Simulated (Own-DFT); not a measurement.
# How strain changes the stress of 2H SiC, 72 atoms (C36Si36)

These are calculations, not measurements. They come from Own-DFT, an in-house plane-wave density functional program, since retired, whose code no person has reviewed. Each row is one single-point run on a periodic cell that was not relaxed, without spin or spin-orbit coupling.

Settings of every run: PBE; PseudoDojo norm-conserving scalar-relativistic files; cutoff 42 hartree; 4 x 4 x 3 k mesh centred on Gamma; Fermi-Dirac smearing of 0.1 eV.

Known limits: forces on such cells passed a denser k mesh, each cell not checked; stress not checked against mesh or cutoff.

Unstrained cell vectors in Å: (9.248, 0.000, 0.000); (-4.624, 8.009, 0.000); (0.000, 0.000, 10.068). The unstrained cell has measured lattice constants (interpolated for alloys), not those of this functional. That, the random moves and any unrelaxed bonds set the pressure at no strain. Each run strains this cell uniformly, with the atoms carried along. Every atom was also moved at random, by a Gaussian of width 0.05 Å on each axis. Strain is the symmetric tensor, in per cent. Stress is positive in tension, and the pressure is minus a third of its trace.

| run | e_xx (%) | e_yy (%) | e_zz (%) | e_yz (%) | e_xz (%) | e_xy (%) | s_xx (GPa) | s_yy (GPa) | s_zz (GPa) | s_yz (GPa) | s_xz (GPa) | s_xy (GPa) | P (GPa) | E (meV/atom) |
|---|---|---|---|---|---|---|---|---|---|---|---|---|---|---|
| 1 | -0.17 | -0.86 | 1.52 | 0.38 | 0.11 | 0.68 | -6.59 | -7.90 | 1.05 | 1.87 | -0.23 | 0.99 | 4.48 | 23.6 |
| 2 | 1.54 | -1.78 | 0.77 | -0.80 | -0.80 | 1.99 | 3.13 | -12.67 | -4.31 | -0.54 | -3.58 | 9.08 | 4.62 | 42.3 |
| 3 | -1.38 | 0.23 | -0.64 | -1.93 | -1.84 | 1.47 | -12.75 | -5.32 | -12.20 | -5.87 | -5.75 | 7.38 | 10.09 | 50.4 |
| 4 | 0.05 | -1.55 | -0.77 | 1.43 | -1.78 | -1.69 | -6.64 | -17.05 | -12.41 | 4.64 | -6.36 | -7.89 | 12.03 | 68.0 |
| 5 | 1.80 | 0.65 | -1.24 | 1.56 | -1.59 | -1.69 | 5.08 | -1.01 | -14.18 | 5.77 | -5.43 | -6.36 | 3.37 | 41.9 |
| 6 | -1.44 | 1.32 | 1.04 | -1.99 | 0.39 | 1.06 | -13.62 | 1.89 | -0.93 | -6.38 | 2.36 | 4.92 | 4.22 | 45.8 |
| 7 | -1.91 | 1.57 | 0.96 | 1.68 | 0.63 | 1.72 | -15.08 | 2.39 | -1.90 | 5.75 | 2.48 | 7.29 | 4.86 | 43.4 |
| 8 | 1.37 | 1.43 | 1.44 | -0.03 | 0.33 | 1.85 | 4.38 | 4.23 | 0.73 | -0.12 | 0.16 | 7.74 | -3.11 | 33.1 |
| 9 | 0.45 | 1.03 | -1.12 | -1.80 | 1.53 | -0.90 | -1.01 | 2.20 | -16.20 | -5.70 | 5.84 | -3.14 | 5.00 | 31.4 |
| 10 | 1.54 | 1.75 | -0.89 | -0.47 | 0.18 | 0.76 | 5.60 | 4.71 | -9.88 | -0.85 | 0.26 | 3.26 | -0.15 | 2.7 |
| 11 | -0.26 | -0.01 | 0.10 | 1.17 | 0.73 | 1.28 | -6.36 | -4.58 | -5.86 | 3.37 | 3.35 | 6.96 | 5.60 | 11.3 |
| 12 | -1.49 | 1.45 | -0.19 | -0.52 | 0.75 | -1.18 | -13.16 | 2.22 | -8.14 | -1.55 | 3.47 | -5.05 | 6.36 | 23.0 |
| 13 | 1.87 | 1.49 | 1.60 | 0.32 | 1.73 | 0.54 | 6.64 | 5.74 | 3.63 | 0.77 | 5.37 | 2.20 | -5.34 | 0.0 |
| 14 | 0.28 | 1.18 | 0.71 | 0.41 | -0.65 | 0.14 | -2.45 | 3.71 | -3.18 | 1.04 | -3.03 | 0.62 | 0.64 | 12.5 |
| 15 | 0.82 | 0.19 | 0.94 | 1.25 | -1.42 | -0.77 | -0.46 | -2.61 | -0.93 | 3.93 | -3.95 | -3.39 | 1.33 | 28.2 |
| 16 | 0.39 | 1.47 | -1.87 | -0.69 | 0.63 | 1.65 | -1.92 | 3.31 | -20.44 | -1.13 | 0.77 | 6.99 | 6.35 | 51.4 |
| 17 | -1.06 | -1.01 | 0.41 | -0.30 | 1.82 | 0.06 | ? | ? | ? | ? | ? | ? | ? | ? |

E is the free energy for each atom above the lowest run shown.

## Worked fit

Each stress component was fitted by least squares to a constant and the strains of the runs shown, as fractions, with shears doubled. Shear strains stay in the fit of a normal stress only where such slopes are resolved. The slopes, in GPa:

| stress | at no strain | per e_xx | per e_yy | per e_zz | scatter |
|---|---|---|---|---|---|
| s_xx | -5.2 | 592 ± 12 | 72 ± 13 | 1 ± 13 | 0.56 |
| s_yy | -5.0 | 78 ± 25 | 579 ± 27 | 69 ± 28 | 1.19 |
| s_zz | -7.8 | 26 ± 26 | 40 ± 29 | 623 ± 29 | 1.27 |

Each shear stress against twice its own strain: yz 158 ± 7, xz 171 ± 10, xy 220 ± 10 GPa. These are stiffnesses along x, y and z of the frame in which the cell vectors are given, which need not be the crystal's axes. The atoms are held to the strained lattice; where symmetry lets them move under strain, relaxing them would lower some slopes. The table should be nearly symmetric about its diagonal, and what it lacks of that shows the noise. A ninth of its sum, 231 ± 6 GPa, estimates the bulk modulus near the mean pressure of these runs, 3.8 GPa, so it lies above the value at zero pressure.

## Withheld run

Question: what normal stresses and pressure should run 17 give?

The fit gives s_xx = -12.2, s_yy = -11.4, s_zz = -5.9 and P = 9.8 GPa. The calculation gave -10.30, -11.22, -5.39 and P = 8.97 GPa.
